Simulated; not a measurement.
CoCl₂:
```cif
data_Cl6Co3
_chemical_formula_sum 'Co3 Cl6'
_space_group_name_H-M_alt 'R-3m :H'
_space_group_IT_number 166
_space_group_name_Hall '-R 3 2"'
_cell_length_a 3.53472
_cell_length_b 3.53472
_cell_length_c 17.35173
_cell_angle_alpha 90.000
_cell_angle_beta 90.000
_cell_angle_gamma 120.000
loop_
_atom_site_label
_atom_site_type_symbol
_atom_site_symmetry_multiplicity
_atom_site_Wyckoff_symbol
_atom_site_fract_x
_atom_site_fract_y
_atom_site_fract_z
_atom_site_occupancy
Co1 Co 3 a 0.00000 0.00000 0.00000 1
Cl1 Cl 6 c 0.00000 0.00000 0.25720 1
```
(The calculation used a cell of 3 atoms; values per cell refer to that cell.)
The run is spin-polarised.

Relaxed at zero pressure with plane-wave PAW r²SCAN+D4.

Problem. The volume is lowered by 6 % and shape and atoms relax at that volume. What pressure results, and how do the axes share the change?

Solution. 1.8 GPa; a -1.0 %, b -1.0 %, c -4.1 %; the energy rises by 6 meV/atom.

Problem. The gap sampled on the k-mesh is 1.54 eV before. And after?

Solution. 1.49 eV.

Problem. Give the new structure.

Solution. 
Space group R-3m, hexagonal axes (No. 166); a = b = 3.4987 Å, c = 16.6486 Å, α = β = 90.00°, γ = 120.00°

```json
[
 {"atom": "Co", "site": "3a", "symmetry": "-3m", "x": "0.0000", "y": "0.0000", "z": "0.0000"},
 {"atom": "Cl", "site": "6c", "symmetry": "3m", "x": "0.0000", "y": "0.0000", "z": "0.2539"}
]
```

The phase is kept; no other phase was compared at this pressure.

The workflow started from a Materials Project entry (that database holds measured and hypothetical structures alike); the Crystallography Open Database files this formula in space group No. 166, but the cells were not matched. Whether it is the stable phase at ambient conditions was not checked. Symmetry was held in the r²SCAN+D4 relaxation; its stability against distortions is not shown here. Spin order of the final state: ferromagnetic, one of 4 collinear orders compared on coarse meshes. It is not the lowest of them: ferromagnetic layers stacked antiferromagnetically came out lower by less than 1 meV/atom, which was counted as a tie. Other orbital occupations within this spin state were not tried. No Hubbard U is applied.

Potentials: the earlier of the program's two PAW sets. The files were generated under PBE; for other functionals the program regenerates the frozen cores, and for LDA and PBEsol the local potential too.
